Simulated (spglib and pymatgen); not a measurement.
This cell was written in a non-standard basis with a shifted origin.

```
CELL_PARAMETERS angstrom
     -0.17657     1.75920    -5.13092
     -2.89990    -2.40639    -0.72527
     -1.86327     2.80159    -1.84540
ATOMIC_POSITIONS crystal
  Cl 0.66566 0.32369 0.55291
  Tl 0.16566 0.82369 0.55291
```

Q: What is the symmetry of this crystal? Give space group, standard cell and sites.

A: Cubic, point group m-3m, Pearson symbol cP2, CsCl type structure; the primitive cell holds 2 atoms. Sites, in one of the equivalent choices of origin:

Space group Pm-3m (No. 221); a = b = c = 3.837 Å, α = β = γ = 90.00°

```tsv
atom	site	symmetry	x	y	z
Tl	1a	m-3m	0.0000	0.0000	0.0000
Cl	1b	m-3m	0.5000	0.5000	0.5000
```

Coordinates from mp-23167 of the Materials Project (computed, not measured). By spglib and pymatgen, symprec 0.01 Å.
